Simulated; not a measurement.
The calculation used an electronic-structure code, DFT PBE, scalar-relativistic, plane waves, PAW. All cells share a 420 eV cutoff and Γ-centred k meshes spaced at most about 0.3 Å⁻¹ (about 0.25 or finer for metals, 2π included). No spin polarisation.

Temperature and zero-point effects are left out.

Two forms of RbAg₂ were relaxed alike.

A.

```
CELL_PARAMETERS angstrom
4.85517 0.00000 0.00000
0.00000 4.85517 0.00000
0.00000 0.00000 5.38447
ATOMIC_POSITIONS crystal
Rb 0.50000 0.50000 0.00000
Ag 0.00000 0.00000 0.74901
Ag 0.00000 0.00000 0.25099
```

B.

```
CELL_PARAMETERS angstrom
0.00000 3.74883 3.74883
3.74883 0.00000 3.74883
3.74883 3.74883 0.00000
ATOMIC_POSITIONS crystal
Rb 0.00000 0.00000 0.00000
Ag 0.25000 0.25000 0.25000
Ag 0.50000 0.50000 0.50000
```

Problem. Which would you expect to be lower, and how large is the difference?

Solution. A is lower, by 93 meV/atom. A has space group P4/mmm (No. 123), 42.3 Å³/atom and no gap on its mesh; B has space group F-43m (No. 216), 35.1 Å³/atom and no gap. Counting all near atoms (those within 1.25 times the shortest distance at each site; a plus sign parts nearer from farther groups; a slash parts the counts of unlike sites), A has Rb 8, Ag 2 and B has Rb 4+6, Ag 8/4+6. The lower one is the more open, so pressure narrows the difference. Even the lower one lies +0.23 eV/atom against the reference forms of the elements (uncorrected), so neither is stable at this level. Both come from invented guesses.

Cells relaxed within their symmetry can be saddle points.
